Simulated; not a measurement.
Starting cell, CrCuO2 (delafossite type, space group R-3m):

```xyz
4
Lattice="1.4819 0.8556 5.6401 -1.4819 0.8556 5.6401 0.0000 -1.7111 5.6401" Properties=species:S:1:pos:R:3 pbc="T T T"
Cu     0.0000     0.0000     0.0000
Cr     0.0000     0.0000     8.4602
O      0.0000     0.0000     1.8295
O      0.0000     0.0000    15.0910
```

Scan: atom 3 (O, nearest neighbour Cu at 1.829 Å; its periodic images, 3.0 Å or more away, move with it) is displaced along Cartesian [111], direction (0.577, 0.577, 0.577) in Cartesian axes, by s. The other atoms stay.

Method: PBEsol (plane waves to 420 eV, PAW, scalar-relativistic). k mesh 10×10×10 (Γ-centred), Fermi-Dirac smearing 0.05 eV. Energies are smeared free energies. CrCuO2 is run spin-polarised and with no Hubbard U. CrCuO2 was relaxed with its symmetry unable to fall. Relaxed CrCuO2 ends ferromagnetic. The magnetic order is the one the run started from; other orders were not tried. The zero of ΔE is the undisplaced structure.

| s (Å) | ΔE (meV/cell) |
|---|---|
| -0.370 | 856 |
| -0.296 | withheld |
| -0.222 | 335 |
| -0.148 | 155 |
| -0.074 | 40 |
| 0.000 | 0 |
| 0.074 | 43 |
| 0.148 | 178 |
| 0.222 | 414 |
| 0.296 | 759 |
| 0.370 | 1219 |

Problem. Fit a polynomial form (powers 2, 3, 4) to the given rows and predict ΔE at s = -0.296.

Solution. Least squares on the 10 given rows: ΔE = (7616)·s² + (3588)·s³ + (-270.3)·s⁴, in meV/cell with s in Å; root-mean-square residual 0.3 meV/cell. At -0.296 the fit gives 572 meV/cell; the calculation gives 572 meV/cell, the same to the digits shown. The quadratic term alone would give 667 meV/cell.

(A displaced cell: forces are minus the slopes of the energy, force constants its curvatures, and phonons follow from these.)
